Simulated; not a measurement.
## Be₂Si as a free-standing sheet: computed properties

Be2Si:
```yaml
crystal:
  lattice:
    - [2.39331, 0.00000, 0.00000]
    - [-1.19666, 2.07267, 0.00000]
    - [0.00000, 0.00000, 34.00000]
  atoms:
    - { symbol: Be, position: [0.66667, 0.33333, 0.44123] }
    - { symbol: Si, position: [0.00000, 0.00000, 0.50000] }
    - { symbol: Be, position: [0.33333, 0.66667, 0.55877] }
```
Free-standing layer in the xy plane with vacuum along z and no interaction between images.

Method: r²SCAN+D4 (plane waves, PAW). Lattice and atoms are relaxed at this level; other levels are named.

Structure:

* **In-plane lattice**: a = 2.393 Å
* **Distance between the outermost nuclei**: 4.00 Å

Electronic structure:

- Electronic character: metallic
- Work function: 4.67 eV

Charges:

- Bader charges: Be +0.85, Si -1.70 e

Space group P-3m1 (1T M2X-type). The layer was typed in or built on a layer type; whether it exists free-standing was not checked. The cell was relaxed with r²SCAN+D4 under the symmetry of its start; its stability against distortions is not shown here.

Potentials: the later of the program's two PAW sets.
